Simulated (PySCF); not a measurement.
A molecule has these computed properties:

| Property | Result |
|---|---|
| mean static polarisability (r2SCAN/def2-TZVP, PySCF; gas phase, geometry PBE-D3(BJ)/def2-SVP) | 50.3 bohr³ |
| dipole moment (PBE/def2-TZVP, PySCF; gas phase, geometry PBE-D3(BJ)/def2-SVP) | 0.91 D |
| mean static polarisability (PBE/def2-TZVP, PySCF; gas phase, geometry PBE-D3(BJ)/def2-SVP) | 51.3 bohr³ |
| highest occupied level (r2SCAN/def2-TZVP, PySCF; gas phase, geometry PBE-D3(BJ)/def2-SVP) | -6.07 eV |
| dipole moment (r2SCAN/def2-TZVP, PySCF; gas phase, geometry PBE-D3(BJ)/def2-SVP) | 0.97 D |
| orbital gap (PBE/def2-TZVP, PySCF; gas phase, geometry PBE-D3(BJ)/def2-SVP) | 4.83 eV |
| orbital gap (r2SCAN/def2-TZVP, PySCF; gas phase, geometry PBE-D3(BJ)/def2-SVP) | 5.25 eV |
| highest occupied level (PBE/def2-TZVP, PySCF; gas phase, geometry PBE-D3(BJ)/def2-SVP) | -5.85 eV |

To which candidate do these values belong?
A. C5H6O2 (SMILES C#CCC1OCO1)
B. B2F4 (SMILES FB(F)B(F)F)
C. F4MoO (SMILES [O]=[Mo]([F])([F])([F])[F])
D. C3H4ClF (SMILES C/C(F)=C\Cl)

D, C3H4ClF (SMILES C/C(F)=C\Cl). The others differ: B2F4 (SMILES FB(F)B(F)F) in its twisted form (BF2 groups nearly perpendicular) has highest occupied level -8.32 eV (PBE/def2-TZVP, PySCF; gas phase, geometry PBE0-D3(BJ)/def2-SVP) and orbital gap 6.43 eV (PBE/def2-TZVP, PySCF; gas phase, geometry PBE0-D3(BJ)/def2-SVP); F4MoO (SMILES [O]=[Mo]([F])([F])([F])[F]) in a C3v trigonal-bipyramidal geometry with axial O (not its square-pyramidal ground structure) has highest occupied level -9.15 eV (PBE/def2-TZVP, PySCF; gas phase, geometry r2SCAN-D4/def2-SVP) and mean static polarisability 43.9 bohr³ (PBE/def2-TZVP, PySCF; gas phase, geometry r2SCAN-D4/def2-SVP); C5H6O2 (SMILES C#CCC1OCO1) has orbital gap 6.16 eV (r2SCAN/def2-TZVP, PySCF; gas phase, geometry PBE0-D3(BJ)/def2-SVP) and orbital gap 5.52 eV (PBE/def2-TZVP, PySCF; gas phase, geometry PBE0-D3(BJ)/def2-SVP).
